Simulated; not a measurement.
hypothetical YbSi2 (fluorite), conventional cell a = b = c = 6.431 Å, α = β = γ = 90.00°. The calculation uses the primitive cell of 3 atoms, to which meshes and values per cell refer.

This relaxed cell (volume V₀) is scaled evenly in all directions, its shape held. Symmetry pins the atoms to their sites.

Method: r2SCAN (plane waves to 500 eV, PAW, scalar-relativistic). k mesh 13×13×13 (Γ-centred), Fermi-Dirac smearing 0.05 eV. E stands for the smeared free energy. YbSi2 is run without spin polarisation. YbSi2 was placed on the fluorite prototype; in this space group it isn't among the measured cells at hand, so it is a hypothetical phase, unless it forms under other conditions. YbSi2 was relaxed with its symmetry unable to fall. The filling of the f shell was not checked against other fillings, so treat energies with care. ΔE is measured from the relaxed starting cell.

```
V (Å³/atom)  ΔE (meV/atom)
-----------  -------------
18.622                   ?
19.509                  66
20.396                   ?
21.283                   6
22.169                   0
23.056                   6
23.943                  21
24.830                  44
25.716                  74
```

### Question
What belongs in the gaps?

### Answer

- 18.622, ΔE (meV/atom): 126
- 20.396, ΔE (meV/atom): 27

(A scan under strain: stresses follow from slopes of the energy per volume, elastic moduli from its curvatures.)
